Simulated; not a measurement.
MoS2:
```
MoS2
1.0
    1.56317     0.90250     5.99136
   -1.56317     0.90250     5.99136
    0.00000    -1.80500     5.99136
Mo S
1 2
Direct
  0.00002   0.00002   0.00002
  0.75298   0.75298   0.75298
  0.58030   0.58030   0.58030
```

x, y and z are the axes in which the lattice vectors are written.

Task: Give the high-frequency dielectric tensor and the Born effective charge tensors of the independent atoms from DFPT, DFT-LDA with PAW potentials.

Result: 
ε∞:
```
15.7  0.00  0.00
0.00  15.7  0.00
0.00  0.00  7.74
```
Z* of atom 1 (Mo), rows: field, columns: displacement, in e:
```
-1.12   0.00   0.00
 0.00  -1.12   0.00
 0.00   0.00  -0.91
```
Z* of atom 2 (S), rows: field, columns: displacement, in e:
```
0.57  0.00  0.00
0.00  0.57  0.00
0.00  0.00  0.52
```
Z* of atom 3 (S), rows: field, columns: displacement, in e:
```
0.55  0.00  0.00
0.00  0.55  0.00
0.00  0.00  0.39
```

Space group R3m. The cell was relaxed with LDA under the symmetry of its start; of distortions, only those at the zone centre were tested. No spin polarisation was allowed. A crystal of weakly bound layers computed without a dispersion correction: the cell and the soft elastic constants depend strongly on that. Spin–orbit coupling is left out wherever it is not named.

Potentials: the later of the program's two PAW sets.
